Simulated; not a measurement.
Input:

Ta2Se:
```xyz
6
Lattice="3.3893 0.0000 0.0000 0.0000 3.3893 0.0000 0.0000 0.0000 10.6724" Properties=species:S:1:pos:R:3 pbc="T T T"
Ta     1.6946     0.0000     8.2799
Ta     0.0000     1.6946     2.3925
Ta     0.0000     1.6946     9.9094
Ta     1.6946     0.0000     0.7630
Se     0.0000     1.6946     7.0353
Se     1.6946     0.0000     3.6372
```

This is the PBE-relaxed structure.

Q: All from PBE (plane waves, PAW), unless another level is named. Give the electronic character.

A: metallic (no gap).

Q: What about the formation energy from the elements (no fitted shifts)?

A: -0.45 eV/atom.

Q: Give the density of states at the Fermi level.

A: 0.82 states/eV per atom (mean over ±0.08 eV).

Space group P4/nmm. The first step of the workflow began from a Materials Project structure, measured or hypothetical; the Crystallography Open Database files this formula in space group No. 129, but the cells were not matched. Whether it is the stable phase at ambient conditions was not checked. The cell was relaxed with PBE under the symmetry of its start; whether a distortion lowers the energy is not shown. The run is not spin-polarised. A crystal of weakly bound layers computed without a dispersion correction: the cell and the soft elastic constants depend strongly on that. The references are the lowest solids computed at this level, not always the standard phases. Spin–orbit coupling is left out wherever it is not named.

Potentials: the later of the program's two PAW sets.
